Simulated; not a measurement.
**Calculated with an electronic-structure code: ZrGe, settings compared**

input.yaml:

```yaml
crystal:
  lattice:
    - [0.0, 2.634095, 2.634095]
    - [2.634095, 0.0, 2.634095]
    - [2.634095, 2.634095, 0.0]
  atoms:
    - { symbol: Zr, position: [0.0, 0.0, 0.0] }
    - { symbol: Ge, position: [0.5, 0.5, 0.5] }
  symmetry: { tolerance: 0.0003 }
kpoints:
  mp_grid: { grid: [6, 6, 6], shift: [0, 0, 0] }
magnetization:
  spin_polarized: false
scf:
  occupations: { method: fermi_dirac }
hamiltonian:
  pseudopotentials: { kind: paw }
  xc: pbe
basis:
  ecutwfc: 420
output:
  forces: true
  stress: true
  eigenvalues: true
```

Launch command:

```bash
dft run input.yaml --threads 1 --pin off --max-ram 2560MiB --backend cpu --events-out ev --progress --plain --runs-dir out
```

Origin of the cell: a known structure type with other elements, at an estimated volume, so it need not be a known compound.

The smearing width isn't typed, so it takes its default of 0.1 eV.

Output of this run (shortened):

```
SCF iter   1: F=—  HF=-8480.117256 eV  Δρ=2.94e-3  dr2=2.45e-3
SCF iter   2: F=—  HF=-8480.116839 eV  Δρ=1.74e-3  dr2=8.66e-4
SCF iter   3: F=—  HF=-8480.116774 eV  Δρ=6.70e-4  dr2=1.47e-4
SCF iter   4: F=—  HF=-8480.116666 eV  Δρ=1.79e-4  dr2=8.76e-6
SCF iter   5: F=—  HF=-8480.116666 eV  Δρ=6.07e-5  dr2=8.99e-7
SCF iter   6: F=-8480.116666 eV  HF=-8480.116666 eV  Δρ=1.88e-5  dr2=6.92e-8
SCF 1 converged in 6 iterations: F = -8480.116666 eV  dr2 = 6.92e-8
SCF converged after 6 iterations
Free energy (F): -8480.116666 eV
Harris-Foulkes:  -8480.116666 eV  (|F-HF|=2.85e-8)
Internal energy: -8480.101291 eV  (E = F + TS)
E sigma→0 (E₀):  -8480.108978 eV
Entropy (-TS):   -0.015375 eV (-7.688 meV/atom)
Fermi energy:    14.639860 eV
--- Per-component energies (eV) ---
  E_band       = -147.913417
  E_kinetic    = 451.228767
  E_local      = -2724.627324  (includes V_loc(G=0)·N_el)
  E_nonlocal   = 498.397827
  E_hartree    = 1139.836799
  E_xc         = -240.844888
  E_vxc        = -260.394927  (∫ρ·V_xc dr)
  E_paw        = -4973.268344  (= ΣΔE_a)
  E_vpaw       = -392.195872  (= ΣTr[D̂ρ^β])
  E_aug_tail   = 0.000296  (compensation charges beyond the density's cutoff)
  E_ewald      = -2630.824424
  E_smearing   = -0.015375  (= −TS)
  Σ components = -8480.116666   (vs F -8480.116666, Δ=0.00e0)
--- Forces (eV/Å), atoms counted from 1 ---
  atom   1  Zr    -0.000000     0.000000     0.000000
  atom   2  Ge     0.000000    -0.000000    -0.000000
  max |Σ_I F_I| component: 0.0 eV/Å
--- Stress (GPa, compression-positive) ---
       16.291807      -0.000000       0.000000
       -0.000000      16.291807       0.000000
       -0.000000      -0.000000      16.291807
  P = ⅓ Tr σ = 16.2918 GPa (162.918 kbar)
```

The same input was run again with these changes:

1. `hamiltonian.hubbard` default → { sites: [{ species: Zr, l: d, u_eff: 6.0 }], double_counting: fll }; `crystal.symmetry` { tolerance: 0.0003 } → { detect: false }
2. `accuracy` default → medium; `scf.algorithm` default → density_mixing
3. `hamiltonian.xc` pbe → revpbe
4. `scf.mixing` default → { algorithm: anderson, beta: 1.5, ndim: 1, preconditioner: none }; `scf.max_iter` default → 100

| run | end | SCF iterations | P (GPa) | max force component (eV/Å) | moment (μB) | ΔE(σ→0) (meV/atom) |
| --- | --- | --- | --- | --- | --- | --- |
| base | converged | 6 | 16.29 | 0.000 | – | 0 |
| 1 | converged | 9 | 27.17 | 0.000 | – | – |
| 2 | converged | 6 | 16.29 | 0.000 | – | 0.00 |
| 3 | converged | 6 | 18.23 | 0.000 | – | – |
| 4 | input refused | 0 | – | – | – | – |

Energies are compared only where functional, datasets, charge and starting cell are the same.

Caveats of the base run: no moments, though an odd count or open d shells may carry them; the k mesh is coarse if the cell is a metal.

Run 3: forces of this functional can be a tenth off on datasets made under PBE.

The base run took 1.2 s of wall time on 1 CPU thread(s) of a shared host, from the program's own first density.
